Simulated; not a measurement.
RbTbS₂:
```
RbTbS2
1.0
    2.04354     1.17984     7.64848
   -2.04354     1.17984     7.64848
    0.00000    -2.35968     7.64848
Tb S Rb
1 2 1
Direct
  0.50000   0.50000   0.50000
  0.23088   0.23088   0.23088
  0.76912   0.76912   0.76912
  0.00000   0.00000   0.00000
```
Starting moments (μB, in the order of the atoms Tb S S Rb): 5.9 0.0 0.0 0.0.

This is the r²SCAN-relaxed structure.

Problem. All from r²SCAN (plane waves, PAW), unless another level is named. Predict the band gap.

Solution. 1.29 eV (smallest direct gap 1.30 eV).

Problem. Give the weight of the conduction-edge state by species (Voronoi cells).

Solution. Tb 98 %.

Problem. Give the conduction-band minimum.

Solution. at L (3 equivalent valleys).

Problem. What about the weight of the valence-edge state by species (Voronoi cells)?

Solution. Tb 100 %.

Space group R-3m. The workflow started from an entry of the Crystallography Open Database (COD, 293 K). Its standing as an ambient phase is unchecked. The r²SCAN relaxation kept the symmetry of its start; whether a distortion lowers the energy is not shown. Spin order of the final state: ferromagnetic, the only order run, not a proven ground state. The cell computed holds one magnetic atom, so no antiferromagnetic order was within reach. The 4f shell is in the valence, and the state reached may lie above the lowest one. Other orbital occupations within this spin state were not tried. No Hubbard U is applied. Spin–orbit coupling is left out wherever it is not named.

Potentials: the later of the program's two PAW sets.
